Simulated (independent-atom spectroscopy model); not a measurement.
k-ratios are calculated against notional pure-element standards by Monte Carlo with 8000 tracks; absorption is included, secondary fluorescence is not, and H to Be give no line.

Q: At 20 keV and take-off angle 40° a compound of density 11.192 g/cm³ gives the k-ratios Au Mα 0.906, S Kα 0.0495. It holds only these elements. What is its simplest formula?

A: The composition follows by iterating the matrix correction: Au₂S, with mass fractions Au 92.5 %, S 7.5 %. The matrix corrections, mass fraction over k-ratio, are Au 1.02, S 1.52; the escaping fractions of the generated X-rays are Au 0.68, S 0.45.

Run: 0.62 s of CPU time on 1 thread of Intel(R) Xeon(R) Processor @ 2.60GHz (shared host), peak memory 0.87 GiB. The time includes the standards where they had not yet been cached.
